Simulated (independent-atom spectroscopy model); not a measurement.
# X-ray fluorescence of KBiF₄

Material: KBiF₄, density 5.181 g/cm³ (from a DFT-relaxed cell). Calculated with the Sherman equation for a thick sample under monochromatic light: primary fluorescence only, ideal detector. Only a fixed set of main lines is modelled (Kα, Kβ; from Sc Lℓ, Lη, Lα, Lβ1-4,6,15, Lγ1-3; from Gd Mα and Mβ, which are rough), and Siegbahn partners within 80 eV are merged at their weighted mean. Lines under 1 keV or 0.3 % are left out.

Conditions: 20.216 keV photons, incidence 30°, take-off 60° from the surface.

| energy (keV) | assignment | relative intensity | depth (μm) |
| --- | --- | --- | --- |
| 2.422 | Bi Mα1,2 | 3.6 | 2.0 |
| 2.525 | Bi Mβ | 2.3 | 2.2 |
| 9.419 | Bi Lℓ | 5.0 | 7.8 |
| 10.731 | Bi Lα2 | 11.2 | 9.2 |
| 10.839 | Bi Lα1 | 100.0 | 9.3 |
| 11.712 | Bi Lη | 1.9 | 10 |
| 12.480 | Bi Lβ6 | 1.7 | 11 |
| 12.691 | Bi Lβ4 | 6.8 | 11 |
| 12.976 | Bi Lβ2,15 | 25.8 | 11 |
| 13.024 | Bi Lβ1 | 76.7 | 11 |
| 13.211 | Bi Lβ3 | 7.5 | 11 |
| 15.248 | Bi Lγ1 | 13.6 | 9.6 |
| 15.582 | Bi Lγ2 | 1.6 | 9.8 |
| 15.709 | Bi Lγ3 | 1.9 | 9.9 |

The depth is the 1/e sampling depth of each line in this geometry.

No peak is listed for K, F: its lines are not excited, lie outside the range or fall under the cut.
